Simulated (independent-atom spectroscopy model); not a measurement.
# Electron backscattering and penetration of Ba₂ZnO₃

Material: Ba₂ZnO₃, density 6.066 g/cm³ (from a DFT-relaxed cell). Monte Carlo simulation with 6000 electron tracks, free-atom Dirac elastic cross sections and the Joy-Luo stopping power; no straggling, secondaries or channelling.

Beam tilt 0° from the normal.

```
beam (keV)  backscatter coefficient  mean exit energy / beam energy  depth holding 99 % of tracks (nm)  median deposition depth (nm)  radius holding 90 % of exits (nm)
        10                     0.35                            0.72                                520                           150                                270
        15                     0.36                            0.72                                990                           300                                530
        25                     0.37                            0.71                               2200                           660                               1200
```

Run: 1.9 s of CPU time on 1 thread of Intel(R) Xeon(R) Processor @ 2.60GHz (shared host), peak memory 0.87 GiB.
